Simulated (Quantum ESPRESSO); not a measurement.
## Quadrupole interaction in Be3N2 (changed cell)

```
CELL_PARAMETERS angstrom
      2.84168     0.00000     0.00000
     -1.42084     2.46097     0.00000
      0.00000     0.00000     9.74684
ATOMIC_POSITIONS crystal
  Be 0.33333 0.66667 0.08259
  Be 0.66667 0.33333 0.91741
  Be 0.66667 0.33333 0.58259
  Be 0.33333 0.66667 0.41741
  Be 0.00000 0.00000 0.25000
  Be 0.00000 0.00000 0.75000
  N  0.00000 0.00000 0.00000
  N  0.00000 0.00000 0.50000
  N  0.33333 0.66667 0.25000
  N  0.66667 0.33333 0.75000
```
The cell was made here from a computed Materials Project entry: Be1 and its equivalents moved by 0.04 Å along (0.00, 0.00, 1.00), space group kept. The parent is Be3N2 in P6₃/mmc; whether this form has been observed was not checked. Stability against distortions was not tested.

Principal values are ordered |Vxx| ≤ |Vyy| ≤ |Vzz|, η = (Vxx − Vyy)/Vzz, and C_Q = eQVzz/h is given by its size. Cores are frozen. Against all-electron runs on small test molecules, this scheme's |Vzz| missed by under 1 % on N. Be had no test against all-electron runs.

Quadrupole moments taken as inputs (sizes, barn, from the tables of PySCF and pymatgen): ⁹Be 0.0529, ¹⁴N 0.0204.

### Question
What do the calculations give at each independent site (field gradients by the PAW reconstruction of the field gradient on a scalar-relativistic PBE ground state (a modified build of Quantum ESPRESSO, JTH datasets), 25 Ha, k-mesh 9×9×3 through Γ)?

### Answer
| site | site symmetry | Vzz (10²¹ V/m²) | η_Q | ∣C_Q∣ (MHz) |
|---|---|---|---|---|
| Be1 (atoms 1, 2, 3, 4) | 3m | -0.49 | 0.00 | 0.62 (⁹Be) |
| Be2 (atoms 5, 6) | -6m2 | 1.53 | 0.00 | 1.96 (⁹Be) |
| N1 (atoms 7, 8) | -3m | under 0.2 | – | under 0.096 (¹⁴N) |
| N2 (atoms 9, 10) | -6m2 | 1.82 | 0.00 | 0.90 (¹⁴N) |
